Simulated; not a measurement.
# fluorite-structured PaTe₂

The computed numbers are results of PBEsol, scalar-relativistic (collinear spin) in a plane-wave PAW code at 420 eV, 8×8×8 k-mesh, Gaussian smearing of 0.05 eV; PAW files: the program's generated set soft_2.

Space group Fm-3m (No. 225). a = 7.266 Å, b = 7.266 Å, c = 7.266 Å, α = 90.00°, β = 90.00°, γ = 90.00°
```json
{"atom": "Pa", "site": "4a", "symmetry": "m-3m", "x": "0.0000", "y": "0.0000", "z": "0.0000"}
{"atom": "Te", "site": "8c", "symmetry": "-43m", "x": "0.2500", "y": "0.7500", "z": "0.7500"}
```

The cell came from substitution into a structure type; whether the compound takes it is for experiment to say.

Magnetic state: ferromagnetic, site spin moments Pa 0.85 μB.

The cell above was scaled in volume, its shape and atoms being fixed by the lattice's symmetry. Energies are counted from the cell above.

Cell and atoms are those of this level's equilibrium.

```tsv
V (Å³/atom)	ΔE (meV/atom)	P from the stress (GPa)
30.683	10.34	2.75
31.322	2.41	1.30
31.961	0.00	0.00
32.600	2.52	-1.16
33.240	9.45	-2.20
```

Do the energies and the pressures agree? Compare −ΔE/ΔV between neighbouring points (1 meV/Å³ = 0.1602 GPa) with the mean of their pressures.

```tsv
interval (Å³/atom)	−ΔE/ΔV (GPa)	mean P (GPa)
30.68 to 31.32	2.0	2.0
31.32 to 31.96	0.6	0.7
31.96 to 32.60	-0.6	-0.6
32.60 to 33.24	-1.7	-1.7
```
They differ by 0.06 GPa at most.

What do the two routes give for V0, B0 and B0′?

A third-order Birch–Murnaghan fit of the energies: V0 = 31.94 Å³/atom, B0 = 62 GPa, B0′ = 4.6. A polynomial of P in ln V, with B = −dP/d ln V at P = 0: V0 = 31.96 Å³/atom, B0 = 61 GPa, B0′ = 4.6.

B0·V0 = 61.9 GPa × 31.94 Å³ = 12.34 eV/atom sets the scale: near the minimum ΔE ≈ ½ B0 V0 x², with x = V/V0 − 1, and a pressure of 0.6 GPa squeezes the volume by about 1 %. At the ends of the curve: x = −3.9 % predicts 9.6 meV/atom and the run gives 10.3; x = +4.1 % predicts 10.2 meV/atom and the run gives 9.4. The lopsidedness is anharmonic: atoms resist being pushed together more than being pulled apart.

These numbers lack spin–orbit coupling. The run wasn't fully tested for a lower electronic state. Site moments are of spin, integrated over atomic spheres. Only parallel moments were tried, so the real magnetic order may be another. The run is a metal.

Run times: 5 of the runs behind this (inputs of 3 atoms) needed 6 to 11 s of wall time each (median 6.6 s), on 4 threads (processor not recorded). The program was a development build.
